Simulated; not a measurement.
KNbO₃ (cubic perovskite)

```yaml
crystal:
  lattice:
    - [3.99620, 0.00000, 0.00000]
    - [0.00000, 3.99620, 0.00000]
    - [0.00000, 0.00000, 3.99620]
  atoms:
    - { symbol: K, position: [0.00000, 0.00000, 0.00000] }
    - { symbol: Nb, position: [0.50000, 0.50000, 0.50000] }
    - { symbol: O, position: [0.00000, 0.50000, 0.50000] }
    - { symbol: O, position: [0.50000, 0.50000, 0.00000] }
    - { symbol: O, position: [0.50000, 0.00000, 0.50000] }
```

In this cell atom 3 (O, nearest neighbour Nb at 1.998 Å; its periodic images, 4.0 Å or more away, move with it) is moved by u·(0.707, 0.707, 0.000) + v·(0.000, 0.000, 1.000); the rest is frozen.

Calculation: r2SCAN (plane waves to 500 eV, PAW, scalar-relativistic). k mesh 7×7×7 (Γ-centred), Fermi-Dirac smearing 0.05 eV. Energies are smeared free energies. Points where atoms come too close for the PAW data are left out (x in tables, blank in figures). KNbO3 is run without spin polarisation. KNbO3 was relaxed with its symmetry unable to fall. This is a high-temperature form of KNbO3.

Changes of ΔE (meV/cell) from the point u = 0.000 Å, v = 0.000 Å when one coordinate moves alone (two changes are said to add if the coupling is within 5 % of the smaller one, nearly so within 20 %):

```csv
point,change
"u = 0.000 Å, v = -0.660 Å",1262.2
"u = 0.000 Å, v = -0.330 Å",282.1
"u = -0.330 Å, v = 0.000 Å",402.9
"u = 0.330 Å, v = 0.000 Å",402.9
"u = 0.000 Å, v = 0.330 Å",282.1
"u = 0.000 Å, v = 0.660 Å",1262.2
```

### Question
Do the two effects add at u = 0.330 Å, v = 0.660 Å? Give the computed change.

### Answer
The sum of the single changes is 402.9 + (1262.2) = 1665.1; the calculation gives 1680.1, so they add (within 5 % of the smaller single change).

### Question
What is the change at u = -0.330 Å, v = 0.330 Å, where both move, and how far is it from the sum?

### Answer
The sum of the single changes is 402.9 + (282.1) = 685.0; the calculation gives 668.5, so the coupling contributes -16.5 (under 20 % of the smaller single change, nearly additive).

(A displaced cell: forces are minus the slopes of the energy, force constants its curvatures, and phonons follow from these.)
